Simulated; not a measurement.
### Question
Each is relaxed and computed with PBEsol in a plane-wave PAW code. Which is the only metal?
A. ReC, rock salt
B. AlN, rock salt
C. B4C, Cm (Pearson symbol mS30)
D. BeS, rock salt

### Answer
A, ReC, rock salt. ReC: metal; BeS: gap 0.94 eV (indirect); B4C: gap 2.82 eV (indirect); AlN: gap 4.55 eV (indirect). Typed or built starts, not in the databases checked: ReC, rock salt; BeS, rock salt. Not the usual ambient phase: AlN, rock salt. Standing as an ambient phase not checked: B4C, Cm (Pearson symbol mS30). Unstable at this level: ReC, rock salt; BeS, rock salt. All cells were relaxed under the symmetry of their starts (and spin orders); stability against distortions was not tested throughout. Rows with no word on spin ran without spin polarisation. Scalar-relativistic: spin–orbit coupling is off unless named, which matters more the heavier the elements.

Potentials: the earlier of the program's two PAW sets. The files were generated under PBE; for other functionals the program regenerates the frozen cores, and for LDA and PBEsol the local potential too.
